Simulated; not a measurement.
This input for EuZn₃ (AuCu3-type structure) was spoiled on purpose:

```yaml
crystal:
  lattice:
    - [4.4733079737, 0.0, 0.0]
    - [0.0, 4.4733079737, 0.0]
    - [0.0, 0.0, 4.4733079737]
  atoms:
    - { symbol: Eu, position: [0.0, 0.0, 0.0], spin: 7.0 }
    - { symbol: Zn, position: [0.0, 0.5, 0.5] }
    - { symbol: Zn, position: [0.5, 0.5, 0.0] }
    - { symbol: Zn, position: [0.5, 0.0, 0.5] }
basis:
  ecutwfc: 420
  ecutrho_ratio: 4
kpoints:
  mp_grid: { grid: [6, 6, 6] }
hamiltonian:
  xc: pbe
  hubbard: { sites: [{ species: Eu, l: f, u_eff: 6.0 }] }
scf:
  occupations: { method: fermi_dirac, width: 0.3 }
  n_extra_bands: 0
  max_iter: 80
output:
  forces: true
  stress: true
magnetization:
  spin_polarized: true
```

Launched as:
```sh
dft run input.yaml --threads 2 --pin off --max-ram 2662MiB --backend cpu --events-out ev --progress --plain --runs-dir out
```

Task: What is wrong with it?

Result: Too few bands. Against the sound input: scf.n_extra_bands: 0; scf.occupations: {"method": "gaussian", "width": 0.05} → {"method": "fermi_dirac", "width": 0.3} (the cap on iterations is only a precaution).

What the program printed:

```
Error: inconsistent input (scf.n_extra_bands): n_bands = 27 cannot host the net starting moment |Σ_I m_I| = 7.0000 μB: with N_el = 53 the majority spin channel must hold (N_el + |M|)/2 = 30.0000 electrons at no more than one per band — at least 30 bands (27 bands cap the reachable moment at 2·n_bands − N_el = 1.0000 μB); raise scf.n_extra_bands until at least 30 bands are solved (omitted, it auto-derives to 39)
```

The input was refused before any iteration. Run time: 0.11 s on 2 threads of Arm Neoverse V2, on a shared host, peak memory 0.087 GiB. The run before the change (PBE+U (U_eff = 6 eV on Eu 4f), 420 eV, 6×6×6 mesh) gave:

| run | P (GPa) | gap on the mesh (eV) | cell moment (μB) | largest force component (eV/Å) |
| --- | --- | --- | --- | --- |
| sound | 0.0 | metal | 7.56 | 0.000 |

The two runs also differ in their start: the sound one had the moments 7.64, 0.00, 0.00, 0.00 μB typed, and went on from the state of an earlier run.

This is a trial structure made by placing the elements on a prototype's sites, so it needn't be the stable form.

Of that run: The run wasn't fully tested for a lower electronic state. The moments were started parallel, and the real magnetic order may be another.
